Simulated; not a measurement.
# CmF2 (CdCl2-type structure)

Computed with an electronic-structure code (plane waves, PAW, 420 eV cutoff): PBE+U (U_eff = 4 eV on Cm 5f), scalar-relativistic, collinear spin, Γ-centred 8×8×4 mesh, 0.05 eV Gaussian smearing. The datasets are the program's generated set soft_2.

```cif
data_structure
_symmetry_space_group_name_H-M 'P 1'
_symmetry_Int_Tables_number 1
_cell_length_a 9.1007
_cell_length_b 9.1007
_cell_length_c 10.0038
_cell_angle_alpha 24.533
_cell_angle_beta 24.533
_cell_angle_gamma 26.383
_cell_volume 131.18
loop_
_atom_site_label
_atom_site_type_symbol
_atom_site_fract_x
_atom_site_fract_y
_atom_site_fract_z
_atom_site_occupancy
Cm1 Cm 0.00000 0.00000 0.00000 1
F1 F 0.30337 0.30337 0.84831 1
F2 F 0.69663 0.69663 0.65169 1
Cm2 Cm 0.00000 0.00000 0.50000 1
F3 F 0.30337 0.30337 0.34831 1
F4 F 0.69663 0.69663 0.15169 1
```

This is a trial structure made by placing the elements on a prototype's sites, so it needn't be the stable form.

Magnetic state: antiferromagnetic, site spin moments Cm 6.61, -6.61 μB.

Which orbitals carry the states at the Fermi level, and how many states are there?

Within 0.1 eV of it: Cm 6d 61 %, Cm 7s 34 % (shares among the projected shells). The Fermi level sits on a steep edge: the density of states is 2.0, 1.7 and 0.5 states/eV per cell at −0.1, 0 and +0.1 eV.

Density of states (tetrahedra, averaged over 0.3 eV; states/eV per cell of 6 atoms; energy in eV from the Fermi level; projections on Löwdin-orthogonalised atomic orbitals, summed over sites):

```
    E  total  Cm 5f up  Cm 5f down  F 2p  Cm 6d up  Cm 6d down  Cm 7s
-6.70   23.1       8.3         8.3   6.0       0.2         0.2    0.0
-6.40   17.9       3.2         3.2  10.9       0.1         0.1    0.1
-6.10   13.2       2.8         2.8   7.3       0.1         0.1    0.0
-5.80    4.0       0.8         0.8   2.2       0.0         0.0    0.0
-5.50    2.0       0.4         0.4   1.1       0.0         0.0    0.0
-5.20    2.4       0.5         0.5   1.3       0.0         0.0    0.0
-4.90    0.3       0.1         0.1   0.2       0.0         0.0    0.0
-4.60    0.0       0.0         0.0   0.0       0.0         0.0    0.0
-4.30    0.0       0.0         0.0   0.0       0.0         0.0    0.0
-4.00    0.0       0.0         0.0   0.0       0.0         0.0    0.0
-3.70    0.0       0.0         0.0   0.0       0.0         0.0    0.0
-3.40    0.0       0.0         0.0   0.0       0.0         0.0    0.0
-3.10    0.0       0.0         0.0   0.0       0.0         0.0    0.0
-2.80    0.0       0.0         0.0   0.0       0.0         0.0    0.0
-2.50    0.0       0.0         0.0   0.0       0.0         0.0    0.0
-2.20    0.0       0.0         0.0   0.0       0.0         0.0    0.0
-1.90    0.1       0.0         0.0   0.0       0.0         0.0    0.1
-1.60    0.4       0.0         0.0   0.0       0.0         0.0    0.3
-1.30    0.7       0.0         0.0   0.0       0.1         0.1    0.4
-1.00    0.8       0.0         0.0   0.0       0.2         0.2    0.4
-0.70    1.1       0.0         0.0   0.0       0.3         0.3    0.5
-0.40    1.6       0.0         0.0   0.1       0.5         0.5    0.6
-0.10    2.3       0.0         0.0   0.1       0.7         0.7    0.7
 0.20    0.5       0.0         0.0   0.0       0.1         0.1    0.2
 0.50    1.1       0.0         0.0   0.1       0.3         0.3    0.3
 0.80    3.2       0.2         0.2   0.3       1.0         1.0    0.3
 1.10    5.2       1.5         1.5   0.2       0.9         0.9    0.1
 1.40   40.2      18.9        18.9   0.3       0.9         0.9    0.2
 1.70   10.6       2.3         2.3   0.3       2.6         2.6    0.4
 2.00    5.4       0.1         0.1   0.2       1.9         1.9    0.8
 2.30    2.3       0.0         0.0   0.1       0.8         0.8    0.3
 2.60    2.7       0.0         0.0   0.1       1.0         1.0    0.1
 2.90    3.8       0.0         0.0   0.1       1.5         1.5    0.1
 3.20    7.2       0.0         0.0   0.2       3.0         3.0    0.2
 3.50    6.0       0.0         0.0   0.2       2.1         2.1    0.3
 3.80    3.6       0.0         0.0   0.1       1.0         1.0    0.2
 4.10    3.5       0.0         0.0   0.2       1.0         1.0    0.2
```

Scalar-relativistic only: spin–orbit splittings of the heavy atoms' levels are missing. The run wasn't fully tested for a lower electronic state. Site moments are of spin, integrated over atomic spheres.

A run of the calculation behind this (6 atoms in its input, 2 SCF iterations) needed 95 s of wall time on 2 threads of Arm Neoverse V1, with a peak memory of 1.4 GiB. Launch command: `dft run input.yaml --threads 2 --pin off --max-ram 3072MiB --backend cpu --events-out ev --progress --plain --runs-dir out`. The host was shared, so the time is rough. The program was a development build.
